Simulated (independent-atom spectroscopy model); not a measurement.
# X-ray reflectivity of Co / GaN

Simulated: specular X-ray reflectivity by Parratt recursion with Névot-Croce roughness and Henke factors; no beam divergence or background; θ is the grazing angle of incidence, not 2θ. Photon energy 6930.3 eV; layers from the top.

| layer | density (g/cm³) | thickness (nm) | roughness of its top (nm) |
| --- | --- | --- | --- |
| Co | 8.43 | 3.36 | 0.9 |
| GaN | 6.15 | substrate | 0.98 |

(θ (°), log₁₀ R): (0.100, -0.01), (0.150, -0.01), (0.200, -0.01), (0.250, -0.02), (0.300, -0.02), (0.350, -0.04), (0.400, -0.27), (0.450, -0.75), (0.500, -1.03), (0.550, -1.25), (0.600, -1.44), (0.650, -1.62), (0.700, -1.80), (0.750, -1.96), (0.800, -2.13), (0.850, -2.29), (0.900, -2.46), (0.950, -2.63), (1.000, -2.80), (1.050, -2.97), (1.100, -3.14), (1.150, -3.32), (1.200, -3.50), (1.250, -3.69), (1.300, -3.87), (1.350, -4.05), (1.400, -4.23), (1.450, -4.40), (1.500, -4.56), (1.550, -4.72), (1.600, -4.86), (1.650, -4.98), (1.700, -5.10), (1.750, -5.22), (1.800, -5.33), (1.850, -5.44), (1.900, -5.55), (1.950, -5.67), (2.000, -5.79), (2.050, -5.92)

The reflectivity stays below one half from 0.45° on. Away from its ends the grid shows no minima deeper than 0.02 in log₁₀ R, and log₁₀ R is -5.9 at 2.05°.
